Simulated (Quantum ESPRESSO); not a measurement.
Field gradients of RbAsF6 from the PAW reconstruction of the field gradient on a scalar-relativistic PBE ground state (a modified build of Quantum ESPRESSO, JTH datasets). The input of pw.x:

```
&CONTROL
  calculation = 'scf'
  prefix = 'x'
  pseudo_dir = './pseudo'
  outdir = './out'
  tprnfor = .true.
/
&SYSTEM
  ibrav = 0
  nat = 8
  ntyp = 3
  ecutwfc = 45
  ecutrho = 180
  occupations = 'fixed'
  nbnd = 37
/
&ELECTRONS
  conv_thr = 1e-11
/
ATOMIC_SPECIES
Rb 85.468 Rb.GGA_PBE-JTH.UPF
As 74.922 As.GGA_PBE-JTH.UPF
F 18.998 F.GGA_PBE-JTH.UPF
CELL_PARAMETERS angstrom
    3.717460087662     2.146276582314     2.475880000000
   -3.717460087662     2.146276582314     2.475880000000
   -0.000000000000    -4.292553164627     2.475880000000
ATOMIC_POSITIONS crystal
Rb     0.500000000000     0.500000000000     0.500000000000
As    -0.000000000000    -0.000000000000     0.000000000000
F      0.070709762141     0.710877562574     0.803286370779
F      0.929290237859     0.289122437426     0.196713629221
F      0.803286370779     0.070709762141     0.710877562574
F      0.196713629221     0.929290237859     0.289122437426
F      0.710877562574     0.803286370779     0.070709762141
F      0.289122437426     0.196713629221     0.929290237859
K_POINTS automatic
5 5 5 0 0 0
```
The cell was made here from a computed Materials Project entry: F3 and its equivalents moved by 0.04 Å along (-0.52, -0.82, -0.26), space group kept. The parent is RbAsF6 in R-3; whether this form has been observed was not checked. Stability against distortions was not tested.

Vzz is the sum of three terms, each taken along its main axis: the smooth valence density, the ions (nucleus and frozen core) with the augmentation charges of all other spheres, and the all-electron minus smooth density in the atom's own sphere. The split hangs on the datasets.  Cores are frozen. Against all-electron runs on small test molecules, this scheme's |Vzz| missed by −8 % on As, −6 to +4 % (−29 % in KF) on F. Rb had no test against all-electron runs.

| site | smooth valence density | ions and other spheres | own sphere | Vzz (a.u.) |
|---|---|---|---|---|
| Rb (atom 1) | -0.063 | 0.064 | [?] | [?] |
| As (atom 2) | -0.077 | 0.073 | [?] | [?] |
| F (atoms 3, 4, 5, 6, 7, 8) | -0.061 | 0.415 | [?] | [?] |

**Question.** Complete the blanks.

**Answer.** 
- Rb (atom 1), own sphere: 0.022
- Rb (atom 1), Vzz (a.u.): 0.024
- As (atom 2), own sphere: -0.098
- As (atom 2), Vzz (a.u.): -0.102
- F (atoms 3, 4, 5, 6, 7, 8), own sphere: 1.635
- F (atoms 3, 4, 5, 6, 7, 8), Vzz (a.u.): 1.989
